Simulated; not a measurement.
Level of theory: DFT PBE, scalar-relativistic, plane waves, PAW, and for the lanthanide a 4f-in-core norm-conserving potential. Settings: cutoff 660 eV, Γ-centred meshes spaced at most about 0.3 Å⁻¹, and about 0.25 Å⁻¹ or finer for metals (2π included), Gaussian smearing. No spin polarisation in the final relaxations.

Temperature and zero-point effects are left out. All come from trial cells, and lower structures may exist.

Question: Order these relaxed structures of NdSi by energy, lowest first, with the energy over the lowest of them.
A.

```xyz
4
Lattice="0.0000 3.5865 3.5865 3.5865 0.0000 3.5865 3.5865 3.5865 0.0000" Properties=species:S:1:pos:R:3 pbc="T T T"
Nd    0.0000    0.0000    0.0000
Nd    1.7932    1.7932    1.7932
Si    3.5865    3.5865    3.5865
Si    5.3797    5.3797    5.3797
```

B.

```xyz
2
Lattice="3.6524 0.0000 0.0000 0.0000 3.6524 0.0000 0.0000 0.0000 3.6524" Properties=species:S:1:pos:R:3 pbc="T T T"
Nd    0.0000    0.0000    0.0000
Si    1.8262    1.8262    1.8262
```

C.

```xyz
2
Lattice="3.8535 0.0000 0.0000 -1.9267 3.3372 0.0000 0.0000 0.0000 4.2037" Properties=species:S:1:pos:R:3 pbc="T T T"
Nd    1.9267    1.1124    0.0000
Si    0.0000    0.0000    2.1019
```

D.

```xyz
2
Lattice="0.0000 3.0090 3.0090 3.0090 0.0000 3.0090 3.0090 3.0090 0.0000" Properties=species:S:1:pos:R:3 pbc="T T T"
Nd    0.0000    0.0000    0.0000
Si    3.0090    3.0090    3.0090
```

Answer: D (0 meV/atom), B (74 meV/atom), C (238 meV/atom), A (546 meV/atom). Forms: D rock salt type, Fm-3m; B caesium chloride type, Pm-3m; C tungsten carbide type, P-6m2; A NaTl (B32) type, Fd-3m. Counting Si atoms around Nd (those within 1.25 times the shortest such distance or 1.15 times the sum of covalent radii, 1.27 where that leaves under three; a plus sign parts nearer from farther groups): D has Nd 6; B has Nd 8; C has Nd 6; A has Nd 4+6.

Cells relaxed within their symmetry can be saddle points. Some candidate types were left out of the draw beforehand, so a known form may be missing.

The lanthanide is trivalent by construction, without f bands, f moments or other valences.

Cost: 4 of the runs behind this (PBE cell relaxation; inputs of 2 to 4 atoms) needed 56 s to 5.7 min of wall time each, on one thread of Intel Xeon at 2.5 GHz (Skylake/Cascade Lake). Launch command: `dft run input.yaml --threads 1 --pin off --max-ram 2560MiB --backend cpu --events-out ev --progress --plain --runs-dir out`. The hosts were shared, so the times are rough. The program was a development build.
